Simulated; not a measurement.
HfC (rock salt, Fm-3m) at seven volumes, r²SCAN in a plane-wave PAW code, scaled uniformly. One row is withheld.

```json
[
 {"V (Å³/atom)": "11.371", "P (GPa)": "?"},
 {"V (Å³/atom)": "11.745", "P (GPa)": "17.05"},
 {"V (Å³/atom)": "12.120", "P (GPa)": "7.89"},
 {"V (Å³/atom)": "12.495", "P (GPa)": "-0.01"},
 {"V (Å³/atom)": "12.870", "P (GPa)": "-6.84"},
 {"V (Å³/atom)": "13.245", "P (GPa)": "-12.74"},
 {"V (Å³/atom)": "13.620", "P (GPa)": "-17.83"}
]
```

Question: Fit the shown pressures and predict the withheld one.

Answer: Third-order Birch–Murnaghan: P = (3/2)B₀(x^(7/2) − x^(5/2))[1 + (3/4)(B′ − 4)(x − 1)] with x = (V₀/V)^(2/3). Least squares on the six rows gives V₀ = 12.494 Å³/atom, B₀ = 244.5 GPa, B′ = 3.89. At V = 11.371, x = 1.0648 and P = 27.66 GPa. The run itself gave 27.64 GPa.

The cell was relaxed with r²SCAN under the symmetry of its start. No spin polarisation was allowed. Scalar-relativistic: spin–orbit coupling is off unless named, which matters more the heavier the elements.

Potentials: the earlier of the program's two PAW sets. The files were generated under PBE; for other functionals the program regenerates the frozen cores, and for LDA and PBEsol the local potential too.
